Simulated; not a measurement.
With plane-wave PAW PBEsol, RuW in the rock salt structure (Fm-3m) relaxes to a = 5.075 Å. Ru has 6 nearest neighbours from 2.54 Å (octahedral); W has 6 nearest neighbours from 2.54 Å (octahedral). Its formation energy from the elements is 1.03 eV/atom, with no fitted shifts.

Electronic character: metallic (no gap). Gap from PBEsol with spin–orbit coupling: none (metallic).

An equation-of-state fit gives a bulk modulus of 254 GPa. The relaxed-ion elastic constants in GPa are C11 = 384, C12 = 190, C44 = -28.9. The highest mode at Γ lies at 92 cm^-1.

The start of the workflow was typed in or built on a structure type; neither database checked (COD, Materials Project) lists it. Whether it is the stable phase at ambient conditions was not checked. The PBEsol relaxation kept the symmetry of its start. At this level the phase is mechanically unstable. The run is not spin-polarised. Its formation energy is positive at this level, so the cell may be metastable or incomplete. As this level gives no gap, shear constants depend on the k-mesh and smearing (Fermi–Dirac, 0.1 eV here). As this level gives no gap, phonon frequencies hold no LO–TO term and depend on the k-mesh and smearing (Fermi–Dirac, 0.1 eV here). The references are the lowest solids computed at this level, not always the standard phases. Spin–orbit coupling is left out wherever it is not named.

Potentials: the earlier of the program's two PAW sets. The files were generated under PBE; for other functionals the program regenerates the frozen cores, and for LDA and PBEsol the local potential too.
